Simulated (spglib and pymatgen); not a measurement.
Consider the following.

```cif
data_La4O12Sc4
_chemical_formula_sum 'La4 Sc4 O12'
_space_group_name_H-M_alt 'P 1'
_space_group_IT_number 1
_cell_length_a 5.80353
_cell_length_b 8.10226
_cell_length_c 5.68506
_cell_angle_alpha 90.000
_cell_angle_beta 90.000
_cell_angle_gamma 90.000
loop_
_space_group_symop_operation_xyz
  'x, y, z'
loop_
_atom_site_label
_atom_site_type_symbol
_atom_site_fract_x
_atom_site_fract_y
_atom_site_fract_z
_atom_site_occupancy
La1 La 0.95538 0.25000 0.01146 1
La2 La 0.04462 0.75000 0.98854 1
La3 La 0.54462 0.75000 0.51146 1
La4 La 0.45538 0.25000 0.48854 1
Sc1 Sc 0.50000 0.00000 0.00000 1
Sc2 Sc 0.00000 0.00000 0.50000 1
Sc3 Sc 0.00000 0.50000 0.50000 1
Sc4 Sc 0.50000 0.50000 0.00000 1
O1 O 0.53377 0.25000 0.89948 1
O2 O 0.46623 0.75000 0.10052 1
O3 O 0.96623 0.75000 0.39948 1
O4 O 0.03377 0.25000 0.60052 1
O5 O 0.29628 0.94648 0.70362 1
O6 O 0.70372 0.05352 0.29638 1
O7 O 0.20372 0.05352 0.20362 1
O8 O 0.79628 0.94648 0.79638 1
O9 O 0.79628 0.55352 0.79638 1
O10 O 0.20372 0.44648 0.20362 1
O11 O 0.70372 0.44648 0.29638 1
O12 O 0.29628 0.55352 0.70362 1
```

### Question
What is the symmetry of this crystal? Give space group, standard cell and sites.

### Answer
Orthorhombic, point group mmm, Pearson symbol oP20; the primitive cell holds 20 atoms. Sites, in one of the equivalent choices of origin:

Space group Pnma (No. 62); a = 5.804 Å, b = 8.102 Å, c = 5.685 Å, α = 90.00°, β = 90.00°, γ = 90.00°

```tsv
atom	site	symmetry	x	y	z
La	4c	.m.	0.4554	0.2500	0.4885
Sc	4b	-1	0.0000	0.0000	0.5000
O	4c	.m.	0.0338	0.2500	0.6005
O	8d	1	0.2037	0.0535	0.2036
```

The structure is the DFT-relaxed one (GGA, GGA+U or r2SCAN) of Materials Project entry mp-31116. Analysis: spglib and pymatgen, 0.01 Å.
